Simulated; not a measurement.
GeSe:
Space group Pnma (No. 62); a = 8.635 Å, b = 3.771 Å, c = 6.006 Å, α = 90.00°, β = 90.00°, γ = 90.00°

```json
[
 {"atom": "Ge", "site": "4c", "symmetry": ".m.", "x": "0.0135", "y": "0.2500", "z": "0.7402"},
 {"atom": "Se", "site": "4c", "symmetry": ".m.", "x": "0.3270", "y": "0.2500", "z": "0.4143"}
]
```

Relaxed with r²SCAN.

Problem. Decompose the optical modes at the zone centre into irreducible representations, and say which are infrared and Raman allowed.

Solution. Point group mmm: Γ_opt = 4Ag + 2Au + 2B1g + 3B1u + 4B2g + B2u + 2B3g + 3B3u. Infrared: B1u, B2u, B3u. Raman: Ag, B1g, B2g, B3g.

Problem. Assign frequencies (DFPT, plane-wave PAW r²SCAN; without the LO–TO term).

Solution. Ag 40, B3u 44, Au 45, B1u 53, B2g 63, B1g 74, B3g 78, Ag 118, B2g 120, B3u 154, B2g 154, Ag 155, B1g 163, B2u 164, B1u 166, B3g 167, Au 167, B3u 219, Ag 225, B2g 232, B1u 233 cm⁻¹.

Subscripts of B labels follow the axes of the standard setting.

The cell was relaxed with r²SCAN under the symmetry of its start. The volume moved by 50 % from the start of the relaxation.

Potentials: the later of the program's two PAW sets.
